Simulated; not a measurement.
ScPd (CsCl type, space group No. 221) under volume change, DFT-PBE with PAW potentials, scaled uniformly.

```csv
V (Å³/atom),E − E(relaxed) (meV/atom),P (GPa)
16.588,(withheld),(withheld)
17.135,25.5,7.90
17.682,6.0,3.63
18.229,0.0,0.00
18.775,5.4,-3.08
19.322,20.5,-5.70
19.869,(withheld),(withheld)
```

Task: What belongs in the gaps?

Result: 
- 16.588, E − E(relaxed) (meV/atom): 60.8
- 16.588, P (GPa): 12.92
- 19.869, E − E(relaxed) (meV/atom): 43.9
- 19.869, P (GPa): -7.92

Task: What does a third-order Birch–Murnaghan fit give for V₀, B₀ and B′?

Result: V₀ = 18.23 Å³/atom, B₀ = 111 GPa, B′ = 4.4.

Space group Pm-3m (CsCl type). The workflow started from an entry of the Crystallography Open Database (COD). Its standing as an ambient phase is unchecked. The PBE relaxation kept the symmetry of its start; whether a distortion lowers the energy is not shown. No spin polarisation was allowed. Spin–orbit coupling is left out wherever it is not named.

Potentials: the later of the program's two PAW sets.
